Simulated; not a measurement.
CsPbBr₃:
```yaml
crystal:
  lattice:
    - [5.97056, 0.00000, 0.00000]
    - [0.00000, 5.97056, 0.00000]
    - [0.00000, 0.00000, 5.97056]
  atoms:
    - { symbol: Cs, position: [0.00000, 0.00000, 0.00000] }
    - { symbol: Pb, position: [0.50000, 0.50000, 0.50000] }
    - { symbol: Br, position: [0.00000, 0.50000, 0.50000] }
    - { symbol: Br, position: [0.50000, 0.50000, 0.00000] }
    - { symbol: Br, position: [0.50000, 0.00000, 0.50000] }
```

Relaxed with HSE06. Special points in fractions of this cell's reciprocal vectors: Γ (0.000, 0.000, 0.000); X (0.000, 0.500, 0.000); M (0.500, 0.500, 0.000); R (0.500, 0.500, 0.500).

### Question
List the band energies nearest the valence-band maximum at these points for HSE06 (plane waves, PAW).

### Answer
In eV from the valence-band maximum; about four levels below and three above (degenerate sets whole), none deeper than 8.9 eV; points with the same levels are listed once.

```csv
k,below,above
Γ,-2.30 -2.30 -2.30 -2.18 -2.18 -2.18,3.91 5.11 5.11
X,-2.41 -2.28 -2.28 -1.49,3.33 5.36 5.95
M,-2.51 -2.51 -2.38 -1.83 -0.73,2.86 2.86 5.72
R,-1.82 -1.82 -1.82 0.00,2.34 2.34 2.34
```

Space group Pm-3m (cubic perovskite). This is a known high-temperature phase of the composition, computed here at zero pressure and temperature. Symmetry was held in the HSE06 relaxation; whether a distortion lowers the energy is not shown. The hybrid was solved on a coarse mesh, the path and, where they were found, the r²SCAN edge points; its band edges are the extreme levels among these. Spin–orbit coupling is left out wherever it is not named.

Potentials: the later of the program's two PAW sets.
